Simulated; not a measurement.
**Is this Al3Ni2Pt stable against decomposition?**

Level of theory: DFT PBE, scalar-relativistic, plane waves, PAW. All cells share a 420 eV cutoff and Γ-centred k meshes spaced at most about 0.3 Å⁻¹ (about 0.25 or finer for metals, 2π included). No spin polarisation.

The zero of energy is the elements' standard structures at the same level; no fitted shifts are applied.

Temperature and zero-point effects are left out. These runs have no spin–orbit coupling, which can matter for Pt. A magnetic state wasn't ruled out in cells without spin, among them Al3Ni2Pt P1.

The competitors are the elements and 21 reference phases of this chemical system (from databases or known types, among them Al21Pt8, Al2Ni3, Al2NiPt, Al2Pt, Al3Ni, Al3Ni2, Al3Ni2Pt, Al3Ni5), relaxed at the same level; other known phases may be missing.

The candidate was reached from: a relaxed cell, shaken at random and relaxed again.

```
Al Ni Pt
1.0
     4.37515    0.00000    0.00000
    -0.37181    5.12787    0.00000
    -1.22672   -0.29893    7.30491
Al Ni Pt
6 4 2
Direct
  0.49411 0.94311 0.13874
  0.85337 0.33513 0.68048
  0.58229 0.45754 0.05791
  0.05965 0.82951 0.56779
  0.03952 0.26824 0.34172
  0.60400 0.80180 0.77794
  0.52556 0.03010 0.46825
  0.36803 0.22615 0.76331
  0.02230 0.76779 0.24023
  0.13045 0.65936 0.89650
  0.56198 0.53748 0.40159
  0.97310 0.14380 0.99888
```

Task: Where does it stand against these competitors?

Result: Not stable. Its formation energy is -0.591 eV/atom. The lowest competing mixture at this composition is this:

```
phase       space group             source  share of atoms  ΔE_f (eV/atom)
 AlNi  P4/mmm (No. 123)  Materials Project          0.6667          -0.653
 AlPt   P2_13 (No. 198)  Materials Project          0.3333          -1.033
```

The mixture lies at -0.780 eV/atom, and the candidate lies 189 meV/atom above it. The candidate matches no cell in the subsets of the Crystallography Open Database and the Materials Project at hand. It is metastable at best. Whether it is a true minimum wasn't tested by phonons.
